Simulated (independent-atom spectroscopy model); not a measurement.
Simulated ion backscattering from a thin film (Rutherford cross sections with L'Ecuyer screening, mean atomic weights, no energy loss or resonances); ideal resolution, and atoms about as light as the ion give no peak. Conditions: 3 MeV ⁷Li ions, scattering angle 160°.

Q: Every element of the compound shows at least one peak. Which elements are present, and in what ratio?

| energy (keV) | relative intensity |
| --- | --- |
| 666 | 9.1 |
| 1752 | 12.6 |
| 2180 | 100.0 |

In this model the signal per atom, relative to the largest, is 0.0457 for the peak at 666, 0.379 for the peak at 1752, 1.00 for the peak at 2180.

A: Rb₃VF₆. Assignments: 666 F, 1752 V, 2180 Rb. Intensity over signal per atom gives F 9.1/0.0457 ≈ 200, V 12.6/0.379 ≈ 33, Rb 100.0/1.00 ≈ 100, in the ratio 6 : 1 : 3.
